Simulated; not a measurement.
The relaxed structure here is a generated cell of HfN: the first start was made by placing the elements on the sites of a structure type, and the end was not matched to a known phase here, so it may be hypothetical. Known forms of HfN include space group No. 225.

The end point of a relaxation of HfN. Calculation: r2SCAN (plane waves to 500 eV, PAW, scalar-relativistic).

```cif
data_Hf4N4
_chemical_formula_sum 'N4 Hf4'
_space_group_name_H-M_alt 'P 1'
_space_group_IT_number 1
_cell_length_a 5.94589
_cell_length_b 5.94589
_cell_length_c 3.37520
_cell_angle_alpha 90.000
_cell_angle_beta 90.000
_cell_angle_gamma 90.000
loop_
_space_group_symop_operation_xyz
  'x, y, z'
loop_
_atom_site_label
_atom_site_type_symbol
_atom_site_fract_x
_atom_site_fract_y
_atom_site_fract_z
_atom_site_occupancy
N1 N 0.80438 0.63952 0.50000 1
N2 N 0.36048 0.80438 0.00000 1
N3 N 0.63952 0.19562 0.00000 1
N4 N 0.19562 0.36048 0.50000 1
Hf1 Hf 0.83076 0.28809 0.50000 1
Hf2 Hf 0.28809 0.16924 0.00000 1
Hf3 Hf 0.71191 0.83076 0.00000 1
Hf4 Hf 0.16924 0.71191 0.50000 1
```

### Question
Find the space group and the Wyckoff positions (tolerance 0.01 Å).

### Answer
Space group P4₂/m (No. 84); a = b = 5.946 Å, c = 3.375 Å, α = β = γ = 90.00°

```
atom  site  symmetry       x       y       z
----  ----  --------  ------  ------  ------
N       4j       m..  0.6395  0.1956  0.0000
Hf      4j       m..  0.2881  0.1692  0.0000
```

### Question
Give the shortest distances between elements (the closest pairs, up to four, under 3.6 Å).

### Answer
Hf–N 2.10 Å; N–N 2.86 Å; Hf–Hf 3.22 Å.

The volume per atom is 14.92 Å³, the band gap is zero (metallic) and the density of states at the Fermi level is about 0.32 states/eV/atom (0.05 eV Fermi–Dirac broadening, 8×8×14 k-mesh).

No spin polarisation in the result.

It was reached from a disturbed copy of a P4₂/mnm (No. 136) cell (AFLOW prototype AB_tP8_136_g_f (as in BeO)), against which it lies -0.12 eV/atom.
